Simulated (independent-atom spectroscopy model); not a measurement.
X-ray reflectivity of Cu / GaAs

Simulated: specular X-ray reflectivity by Parratt recursion with Névot-Croce roughness and Henke factors; no beam divergence or background; θ is the grazing angle of incidence, not 2θ. Photon energy 8047.8 eV; layers from the top.

| layer | density (g/cm³) | thickness (nm) | roughness of its top (nm) |
| --- | --- | --- | --- |
| Cu | 7.89 | 23.3 | 0.92 |
| GaAs | 5.32 | substrate | 0.44 |

(θ (°), log₁₀ R): (0.090, -0.01), (0.130, -0.01), (0.170, -0.01), (0.210, -0.01), (0.250, -0.02), (0.290, -0.03), (0.330, -0.04), (0.370, -0.12), (0.410, -0.96), (0.450, -1.00), (0.490, -1.24), (0.530, -2.10), (0.570, -1.79), (0.610, -1.77), (0.650, -2.29), (0.690, -2.84), (0.730, -2.39), (0.770, -2.40), (0.810, -2.87), (0.850, -3.59), (0.890, -3.02), (0.930, -2.91), (0.970, -3.24), (1.010, -4.24), (1.050, -3.77), (1.090, -3.42), (1.130, -3.56), (1.170, -4.27), (1.210, -4.91), (1.250, -4.01), (1.290, -3.93), (1.330, -4.30), (1.370, -5.85), (1.410, -4.79), (1.450, -4.38), (1.490, -4.49), (1.530, -5.08), (1.570, -5.78), (1.610, -4.96), (1.650, -4.82)

The reflectivity stays below one half from 0.41° on. Away from its ends the grid shows 7 minima deeper than 0.02 in log₁₀ R, and log₁₀ R is -4.8 at 1.65°.
